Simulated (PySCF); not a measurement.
A molecule has these computed properties:

- highest occupied level (PBE/def2-TZVPD, PySCF; gas phase, geometry B3LYP-D3(BJ)/def2-TZVPD): -7.31 eV
- dipole moment (B3LYP/def2-TZVPD, PySCF; gas phase, geometry ωB97X-D3(BJ)/def2-TZVPD): 0.00 D
- orbital gap (PBE0/def2-TZVPD, PySCF; gas phase, geometry B3LYP-D3(BJ)/def2-TZVPD): 6.84 eV
- highest occupied level (M06-2X/def2-TZVPD, PySCF; gas phase, geometry ωB97X-D3(BJ)/def2-TZVPD): -9.72 eV
- highest occupied level (PBE0/def2-TZVPD, PySCF; gas phase, geometry B3LYP-D3(BJ)/def2-TZVPD): -8.58 eV
- orbital gap (r2SCAN/def2-TZVPD, PySCF; gas phase, geometry B3LYP-D3(BJ)/def2-TZVPD): 5.49 eV
- dipole moment (PBE0/def2-TZVPD, PySCF; gas phase, geometry B3LYP-D3(BJ)/def2-TZVPD): 0.00 D
- mean static polarisability (M06-2X/def2-TZVPD, PySCF; gas phase, geometry ωB97X-D3(BJ)/def2-TZVPD): 32.5 bohr³
- mean static polarisability (PBE0/def2-TZVPD, PySCF; gas phase, geometry B3LYP-D3(BJ)/def2-TZVPD): 32.6 bohr³

Task: To which candidate do these values belong?
(A) C2H7Al (SMILES [CH3][AlH][CH3])
(B) CH3AlCl (SMILES [CH3][Al][Cl], multiplicity 2)
(C) H2Al+ (SMILES [AlH2+])
(D) H3Al (SMILES [AlH3])

Result: D, H3Al (SMILES [AlH3]). The others differ: CH3AlCl (SMILES [CH3][Al][Cl], multiplicity 2) has dipole moment 2.10 D (PBE0/def2-TZVPD, PySCF; gas phase, geometry B3LYP-D3(BJ)/def2-TZVP) and mean static polarisability 64.8 bohr³ (PBE0/def2-TZVPD, PySCF; gas phase, geometry B3LYP-D3(BJ)/def2-TZVP); H2Al+ (SMILES [AlH2+]) has highest occupied level -14.92 eV (PBE/def2-TZVPD, PySCF) and highest occupied level -17.34 eV (M06-2X/def2-TZVPD, PySCF; gas phase, geometry B3LYP-D3(BJ)/def2-TZVPD); C2H7Al (SMILES [CH3][AlH][CH3]) has dipole moment 0.65 D (PBE0/def2-TZVPD, PySCF; gas phase, geometry ωB97X-D3(BJ)/def2-SVP) and mean static polarisability 55.8 bohr³ (PBE0/def2-TZVPD, PySCF; gas phase, geometry ωB97X-D3(BJ)/def2-SVP).
